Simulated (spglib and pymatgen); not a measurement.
**RuSe$_{2}$: a form to analyse**

```
RuSe2
1.0
    5.97163     0.00000     0.00000
    0.00000     5.97163     0.00000
    0.00000     0.00000     5.97163
Ru Se
4 8
Direct
  0.00000   0.50000   0.50000
  0.50000   0.50000   0.00000
  0.50000   0.00000   0.50000
  0.00000   0.00000   0.00000
  0.38058   0.11942   0.88058
  0.61942   0.88058   0.11942
  0.11942   0.88058   0.38058
  0.88058   0.11942   0.61942
  0.88058   0.38058   0.11942
  0.11942   0.61942   0.88058
  0.61942   0.61942   0.61942
  0.38058   0.38058   0.38058
```

Problem. Compute the reciprocal basis b1, b2, b3 (a_i·b_j = 2π δ_ij).

Solution. rows in 1/Å:
```
1.0522  0.0000  0.0000
0.0000  1.0522  0.0000
0.0000  0.0000  1.0522
```

Zone volume 1.165 Å⁻³.

Problem. Reduce the Γ-centred 6×6×6 Monkhorst–Pack mesh by symmetry and time reversal: how many points are left?

Solution. 24 of 216.

Structure: Materials Project mp-1922, relaxed with DFT. Worked out with spglib and pymatgen to 0.01 Å.
